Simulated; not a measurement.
Input file for the program:

Input:
```yaml
crystal:
  lattice:
    - [2.9034911208, 0.0, 0.0]
    - [0.0, 3.9750825677, 0.0]
    - [-1.4254973479, 0.0, 4.68565203]
  atoms:
    - { symbol: Ti, position: [0.6406306096, 0.75, 0.7844559124] }
    - { symbol: Ti, position: [0.3593693904, 0.25, 0.2155440876] }
    - { symbol: Ni, position: [0.9159470154, 0.75, 0.329532205] }
    - { symbol: Ni, position: [0.0840529846, 0.25, 0.670467795] }
kpoints:
  mp_grid: { grid: [15, 10, 9] }
  band_path:
    path:
      - [[0.0, 0.0, 0.0], [0.0, 0.5, 0.0], [0.0, 0.5, 0.5], [0.0, 0.0, 0.5], [0.0, 0.0, 0.0], [-0.5, 0.0, 0.5], [-0.5, 0.5, 0.5], [0.0, 0.5, 0.0], [-0.5, 0.5, 0.0], [-0.5, 0.0, 0.0], [0.0, 0.0, 0.0]]  # Γ-Z-D-B-Γ-A-E-Z-C_2-Y_2-Γ
    npoints: 11
hamiltonian:
  xc: r2scan
  pseudopotentials: { kind: paw }
scf:
  n_extra_bands: 8
  convergence: { dr2_threshold: 0.0000000001 }
  occupations: { method: gaussian, width: 0.1 }
checkpoint: { write: metal.run }
output:
  forces: true
  stress: true
  eigenvalues: true
  cutoff_correction: 700 eV
  dos:
    e_range: [-15.0, 12.0]
    de: 0.05
    nscf_kmesh: { grid: [22, 16, 13] }
    projected: { site_lists: { cell: [Ni, Ti] } }
```

Output (shortened):

```
Pseudopotential: Ti, paw, valence charge 12
Pseudopotential: Ni, paw, valence charge 18
Functional definition: r2SCAN
Crystal: 4 atoms, lattice volume = 54.080 Å³
Basis set: ecut = 500 eV, 1395 PW (Γ), exchange–correlation on 96×120×144 points (64 copies of the dense FFT grid, shifted against one another)
Bands: 38, of which v1, the nominal top of the filled ones, is band 30 counted from 1 (29 counted from 0)
Symmetry: 4 space group operations
Space group: P21/m (ITA 11), of the structure as read, at distance tolerance 3.8e-5 Å
k-points: 408 of 1350
SCF iter   1: F=—  HF=-16700.970993 eV  |F-HF|=—  |Δ(HF+E_count)|=         —  Δρ=5.66e-2  dr2=1.91e0  dr2_τ=1.34e-1  ethr=1.77e-3  ⟨swp⟩=3.7  Hψ=47723  notcnv=0
preconditioner: auto → Kerker (q_TF=auto, 2.776 Å⁻¹)
SCF iter   2: F=—  HF=-16701.344787 eV  |F-HF|=—  |Δ(HF+E_count)|=   3.74e-1  Δρ=1.18e-1  dr2=5.70e0  dr2_τ=8.95e-2  ethr=1.77e-3  ⟨swp⟩=3.0  Hψ=29042  notcnv=0  defer=748  recentre
SCF iter   3: F=—  HF=-16700.972866 eV  |F-HF|=—  |Δ(HF+E_count)|=   3.72e-1  Δρ=1.84e-2  dr2=2.32e-1  dr2_τ=8.11e-4  ethr=1.77e-3  ⟨swp⟩=2.9  Hψ=25020  notcnv=0  defer=743
SCF iter   4: F=—  HF=-16700.956124 eV  |F-HF|=—  |Δ(HF+E_count)|=   1.67e-2  Δρ=6.33e-3  dr2=1.20e-2  dr2_τ=4.91e-4  ethr=3.87e-4  ⟨swp⟩=2.0  Hψ=20663  notcnv=0  defer=750
SCF iter   5: F=—  HF=-16700.957444 eV  |F-HF|=—  |Δ(HF+E_count)|=   1.32e-3  Δρ=1.88e-3  dr2=1.43e-3  dr2_τ=7.87e-5  ethr=2.00e-5  ⟨swp⟩=2.0  Hψ=25806  notcnv=0  defer=750
SCF iter   6: F=—  HF=-16700.957790 eV  |F-HF|=—  |Δ(HF+E_count)|=   3.46e-4  Δρ=8.89e-4  dr2=4.70e-4  dr2_τ=7.34e-6  ethr=2.38e-6  ⟨swp⟩=2.0  Hψ=24228  notcnv=0  defer=750
SCF iter   7: F=—  HF=-16700.957847 eV  |F-HF|=—  |Δ(HF+E_count)|=   5.63e-5  Δρ=9.90e-4  dr2=4.44e-4  dr2_τ=2.90e-6  ethr=7.84e-7  ⟨swp⟩=1.0  Hψ=14777  notcnv=0  defer=750
SCF iter   8: F=—  HF=-16700.957824 eV  |F-HF|=—  |Δ(HF+E_count)|=   2.22e-5  Δρ=7.93e-5  dr2=2.47e-6  dr2_τ=2.06e-8  ethr=7.40e-7  ⟨swp⟩=1.2  Hψ=14864  notcnv=0  defer=750
SCF iter  13: F=-16700.957826 eV  HF=-16700.957826 eV  |F-HF|=3.64e-12  |Δ(HF+E_count)|=  3.64e-11  Δρ=1.57e-7  dr2=1.21e-11  dr2_τ=2.28e-13  ethr=1.00e-12  ⟨swp⟩=8.7  Hψ=61747  notcnv=0
SCF 1 converged in 13 iterations: F = -16700.957826 eV  dr2 = 1.21e-11
NSCF: frozen V_eff on 111 k-points
NSCF: frozen V_eff on 1296 k-points
SCF converged after 13 iterations
Free energy (F): -16700.957826 eV
Harris-Foulkes:  -16700.957826 eV  (|F-HF|=3.64e-12)
Internal energy: -16700.949270 eV  (E = F + TS)
E sigma→0 (E₀):  -16700.953548 eV
Entropy (-TS):   -0.008555 eV (-2.139 meV/atom)
Estimated correction to a cutoff of 700 eV: -0.009342 eV
Fermi energy:    16.059492 eV
--- Per-component energies (eV) ---
  E_band       = -988.963527
  E_kinetic    = 1113.167940
  E_local      = -9502.126170  (includes V_loc(G=0)·N_el)
  E_nonlocal   = 1285.146161
  E_hartree    = 4027.104788
  E_xc         = -346.162288
  E_vxc        = -504.591750  (∫ρ·V_xc dr)
  E_paw        = -5395.979656  (= ΣΔE_a)
  E_vpaw       = -1471.318857  (= ΣTr[D̂ρ^β])
  E_aug_tail   = 0.000633  (compensation charges beyond the density's cutoff)
  E_vtau       = 36.549248  (kinetic-family band-sum trace: ∫τ·v_τ [+ j·A + Jᵃ·Aᵃ] dr)
  E_ewald      = -7880.993626
  E_core_change = -1.107051  (= ΣΔE_core)
  E_smearing   = -0.008555  (= −TS)
  E_closure    = 0.000000  (closes the sum)
  Σ components = -16700.957826   (vs F -16700.957826, Δ=0.00e0)
  [band-id]    e_kinetic+e_local+e_nonlocal+2·e_hartree+e_vxc+e_vpaw+e_augmentation_tail+e_vtau = -988.963220   (vs E_band -988.963527, Δ=3.07e-4)
--- Forces (eV/Å), atoms counted from 1 ---
  atom   1  Ti    -0.00041727     0.00000000     0.00021637
  atom   2  Ti     0.00041727     0.00000000    -0.00021637
  atom   3  Ni     0.00004655     0.00000000    -0.00079147
  atom   4  Ni    -0.00004655     0.00000000     0.00079147
  max |Σ_I F_I| component: 0.0 eV/Å
--- Stress (GPa, compression-positive) ---
       -0.006507       0.000000      -0.006643
        0.000000      -0.006556       0.000000
       -0.006642       0.000000      -0.002919
  P = ⅓ Tr σ = -0.0053 GPa (-0.053 kbar)
--- Band table (eV; the first three rows and the last of 408) ---
  k-point 0: bands = ["-91.2396", "-91.2311", "-50.2232", "-50.1698", "-50.1463", "-50.1148", "-50.0951", "-50.0864", "-43.3875", "-43.3506", "-18.6444", "-18.6082", "-18.5119", "-18.4354", "-18.4171", "-18.3838", "7.8764", "11.7447", "12.0209", "12.2249", …
  k-point 1: bands = ["-91.2396", "-91.2311", "-50.2232", "-50.1698", "-50.1463", "-50.1150", "-50.0951", "-50.0864", "-43.3865", "-43.3514", "-18.6416", "-18.6041", "-18.5148", "-18.4412", "-18.4179", "-18.3829", "7.9760", "11.7682", "11.9243", "12.2685", …
  k-point 2: bands = ["-91.2396", "-91.2311", "-50.2232", "-50.1699", "-50.1462", "-50.1154", "-50.0951", "-50.0864", "-43.3838", "-43.3534", "-18.6339", "-18.5920", "-18.5227", "-18.4575", "-18.4198", "-18.3807", "8.2664", "11.5080", "11.9383", "12.3018", …
  k-point 407: bands = ["-91.2340", "-91.2340", "-50.2033", "-50.2033", "-50.1203", "-50.1203", "-50.1118", "-50.1118", "-43.3261", "-43.3261", "-18.7736", "-18.7736", "-18.5445", "-18.5445", "-18.4756", "-18.4756", "11.7249", "11.7249", "12.3818", "12.3818", …
```

Cost: about 6 core-minutes (a rough figure) on shared cores.

Space group P2_1/m. The workflow started from a Materials Project entry (that database holds measured and hypothetical structures alike); the Crystallography Open Database files this formula in space group No. 11, but the cells were not matched. Its standing as an ambient phase is unchecked. The cell was relaxed with r²SCAN under the symmetry of its start; whether a distortion lowers the energy is not shown. The run is not spin-polarised.

Potentials: the later of the program's two PAW sets.

The program is a plane-wave DFT code.
